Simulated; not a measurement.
Input:

Input:
```yaml
crystal:
  lattice:
    - [2.8192723234, 0.0, 0.0]
    - [-1.4096361617, 2.4415614523, 0.0]
    - [0.0, 0.0, 9.200240703]
  atoms:
    - { symbol: Al, position: [0.0, 0.0, 0.0] }
    - { symbol: Al, position: [0.0, 0.0, 0.5] }
    - { symbol: Al, position: [0.3333333333, 0.6666666667, 0.25] }
    - { symbol: Al, position: [0.6666666667, 0.3333333333, 0.75] }
kpoints:
  mp_grid: { grid: [17, 17, 5] }
basis: { xc_grid: 2 }
hamiltonian:
  xc: lda
  pseudopotentials: { kind: paw }
scf:
  occupations: { method: gaussian, width: 0.1 }
relax:
  f_tol: 0.01
  max_steps: 60
  cell: { stress_tol: 0.015 }
output: { eigenvalues: true }
```

Output (shortened):

```
Pseudopotential: Al, paw, valence charge 3
Functional definition: SPW92
Crystal: 4 atoms, lattice volume = 63.329 Å³
Basis set: ecut = 420 eV, 1255 PW (Γ), exchange–correlation on 40×40×128 points (8 copies of the dense FFT grid, shifted against one another)
Bands: 10, of which v1, the nominal top of the filled ones, is band 6 counted from 1 (5 counted from 0)
Symmetry: 24 space group operations
Space group: P63/mmc (ITA 194), of the structure as read, at distance tolerance 4.0e-5 Å
k-points: 99 of 1445
SCF 1 converged in 6 iterations: F = -2051.462252 eV  dr2 = 2.09e-9
relax step   1: F+E_penalty+E_count = -2051.46225215 eV  Δ(F+E_penalty+E_count) = +0.000e0 eV  max|allowed force component| = 3.238e-17 eV/Å  Δτ_max = 0.0000 Å  P = +0.187 GPa  Ω = 63.329 Å³  (6 SCF iters, dr2 threshold 1.00e-7 eV, accepted)
Crystal: 4 atoms, lattice volume = 63.488 Å³
SCF 2 converged in 6 iterations: F = -2051.462321 eV  dr2 = 5.01e-12
relax step   2: F+E_penalty+E_count = -2051.46232072 eV  Δ(F+E_penalty+E_count) = -6.857e-5 eV  max|allowed force component| = 6.997e-17 eV/Å  Δτ_max = 0.0000 Å  P = -0.021 GPa  Ω = 63.488 Å³  energy of the carried Pulay correction = -7.325e-5 eV  (6 SCF …
Crystal: 4 atoms, lattice volume = 63.483 Å³
SCF 3 converged in 6 iterations: F = -2051.462340 eV  dr2 = 3.59e-13
relax step   3: F+E_penalty+E_count = -2051.46233976 eV  Δ(F+E_penalty+E_count) = -1.904e-5 eV  max|allowed force component| = 3.874e-17 eV/Å  Δτ_max = 0.0000 Å  P = -0.012 GPa  Ω = 63.483 Å³  energy of the carried Pulay correction = -7.021e-5 eV  (6 SCF …
Crystal: 4 atoms, lattice volume = 63.474 Å³
SCF 4 converged in 6 iterations: F = -2051.462346 eV  dr2 = 4.57e-15
relax step   4: F+E_penalty+E_count = -2051.46234587 eV  Δ(F+E_penalty+E_count) = -6.110e-6 eV  max|allowed force component| = 8.095e-17 eV/Å  Δτ_max = 0.0000 Å  P = +0.001 GPa  Ω = 63.474 Å³  energy of the carried Pulay correction = -6.575e-5 eV  (6 SCF …
Crystal: 4 atoms, lattice volume = 63.474 Å³
SCF 5 converged in 8 iterations: F = -2051.462427 eV  dr2 = 0.0
relax step   5: F+E_penalty+E_count = -2051.46242710 eV  Δ(F+E_penalty+E_count) = -8.123e-5 eV  max|allowed force component| = 8.095e-17 eV/Å  Δτ_max = 0.0000 Å  P = +0.003 GPa  Ω = 63.474 Å³  stress off target by 4.91e-3 GPa  SCF on the basis re-selected at …
SCF converged after 8 iterations
Stability not checked: this state was not tested for a lower state beside it, because too few of the mixer's solves of this state at the end of the SCF gave a …
Free energy (F): -2051.462427 eV
Harris-Foulkes:  -2051.462427 eV  (|F-HF|=4.55e-13)
Internal energy: -2051.456205 eV  (E = F + TS)
E sigma→0 (E₀):  -2051.459316 eV
Entropy (-TS):   -0.006222 eV (-1.556 meV/atom)
Fermi energy:    8.161456 eV
--- Per-component energies (eV) ---
  E_band       = 43.629659
  E_kinetic    = 93.671284
  E_local      = 39.499409  (includes V_loc(G=0)·N_el)
  E_nonlocal   = 44.250074
  E_hartree    = 0.411315
  E_xc         = -158.371960
  E_vxc        = -118.475115  (∫ρ·V_xc dr)
  E_paw        = -1773.234395  (= ΣΔE_a)
  E_vpaw       = -16.138606  (= ΣTr[D̂ρ^β])
  E_aug_tail   = -0.000016  (compensation charges beyond the density's cutoff)
  E_ewald      = -297.904782
  E_core_change = 0.222866  (= ΣΔE_core)
  E_smearing   = -0.006222  (= −TS)
  E_closure    = 0.000000  (closes the sum)
  Σ components = -2051.462427   (vs F -2051.462427, Δ=0.00e0)
--- Forces (eV/Å), atoms counted from 1 ---
  atom   1  Al     0.00000000     0.00000000     0.00000000
  atom   2  Al     0.00000000     0.00000000     0.00000000
  atom   3  Al     0.00000000     0.00000000     0.00000000
  atom   4  Al     0.00000000     0.00000000     0.00000000
  max |Σ_I F_I| component: 4.63e-18 eV/Å
--- Stress (GPa, compression-positive) ---
        0.002206       0.000000       0.000000
        0.000000       0.002206       0.000000
        0.000000       0.000000       0.004913
  P = ⅓ Tr σ = 0.0031 GPa (0.031 kbar)
--- Band table (eV; the first three rows and the last of 99) ---
  k-point 0: bands = ["-3.2223", "-1.4992", "-1.4965", "3.4409", "3.6694", "11.5996", "11.6127", "19.0072", "19.0072", "19.1655"]
  k-point 1: bands = ["-3.1529", "-2.1161", "-0.7460", "2.2866", "4.9442", "9.7810", "13.5216", "19.0605", "19.0605", "19.2209"]
  k-point 2: bands = ["-2.9449", "-2.5990", "0.1373", "1.1494", "6.4434", "8.0578", "15.5077", "17.5200", "19.2181", "19.2181"]
  k-point 98: bands = ["4.5512", "4.6465", "4.8580", "4.9589", "5.9375", "6.1894", "7.4949", "7.6560", "8.4403", "8.7899"]
--- Relaxed structure (4 steps of the walk, 4 accepted, 1 SCFs on fresh bases) ---
  F+E_penalty+E_count = -2051.46242710 eV   max|allowed force component| = 8.095e-17 eV/Å   (the final SCF, on the basis selected at the relaxed cell)
  cell:  # Å, volume = 63.4737 Å³
    - [2.8188696235362607, 0.0, 0.0]
    - [-1.4094348117681303, 2.4412127039386786, 1.095476567413784e-19]
    - [0.0, 4.127951846270464e-19, 9.223863620050581]
  atoms:
    - { symbol: Al, position: [0.0, 0.0, 0.0] }
    - { symbol: Al, position: [0.0, 0.0, 0.5000000000000001] }
    - { symbol: Al, position: [0.33333333333333337, 0.6666666666666669, 0.25000000000000006] }
    - { symbol: Al, position: [0.6666666666666667, 0.33333333333333337, 0.7500000000000001] }
```

Cost: about 23 core-seconds (a rough figure) on shared cores.

Space group P6_3/mmc (dhcp (α-La type)). The first step of the workflow began from a Materials Project structure, measured or hypothetical; the Crystallography Open Database copy checked does not list it. It is not the phase usual at ambient conditions (space group No. 225). The cell was relaxed with LDA under the symmetry of its start; whether a distortion lowers the energy is not shown.

Potentials: the later of the program's two PAW sets.

The program is a plane-wave DFT code.
